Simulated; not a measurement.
**Notes on K2SnH6O6**

```yaml
crystal:
  lattice:
    - [3.25136, 1.87717, 4.24601]
    - [-3.25136, 1.87717, 4.24601]
    - [0.00000, -3.75435, 4.24601]
  atoms:
    - { symbol: Sn, position: [0.00000, 0.00000, 0.00000] }
    - { symbol: H, position: [0.23731, 0.35901, 0.79787] }
    - { symbol: H, position: [0.79787, 0.23731, 0.35901] }
    - { symbol: H, position: [0.35901, 0.79787, 0.23731] }
    - { symbol: H, position: [0.76269, 0.64099, 0.20213] }
    - { symbol: H, position: [0.20213, 0.76269, 0.64099] }
    - { symbol: H, position: [0.64099, 0.20213, 0.76269] }
    - { symbol: K, position: [0.28715, 0.28715, 0.28715] }
    - { symbol: K, position: [0.71285, 0.71285, 0.71285] }
    - { symbol: O, position: [0.29600, 0.17780, 0.79860] }
    - { symbol: O, position: [0.79860, 0.29600, 0.17780] }
    - { symbol: O, position: [0.17780, 0.79860, 0.29600] }
    - { symbol: O, position: [0.70400, 0.82220, 0.20140] }
    - { symbol: O, position: [0.20140, 0.70400, 0.82220] }
    - { symbol: O, position: [0.82220, 0.20140, 0.70400] }
```

Method: r2SCAN, no spin polarisation; PAW, plane waves to 500 eV, 4×4×4 Γ-centred mesh, gaussian occupations (width 0.2101 eV), atoms fixed.

Charges: Bader charges in e: K +0.87, Sn +2.61, H +0.59, O -1.31. In the mean Sn gives up most and O takes most.
Band edges: Within 0.7 eV of the edges, the states project mainly on O p (97 %) below the gap and on K s (31 %), O s (25 %) and Sn s (17 %) above it.
Formation energy: -1.45 eV an atom against the elements' usual phases (free molecules for gases, crystals otherwise, with no correction for O₂ or N₂), so it is bound against them; other compounds may still compete. Relaxing would lower it.
Electronic structure: The gap is 4.75 eV, direct at the points sampled. A semilocal functional usually gives too small a gap.

Origin: a database entry at a rescaled volume. Caveats: no spin-orbit coupling, which can shift this gap by tenths of an eV; wide smearing.

Time and hardware: the run behind this (15 atoms in its input) needed 2.6 min of wall time on one thread of Arm Neoverse V2, with a peak memory of 0.83 GiB. The command was `dft run input.yaml --threads 1 --pin off --max-ram 2560MiB --backend cpu --events-out ev --progress --plain --runs-dir out`. The host was shared with other jobs. The program was a development build.
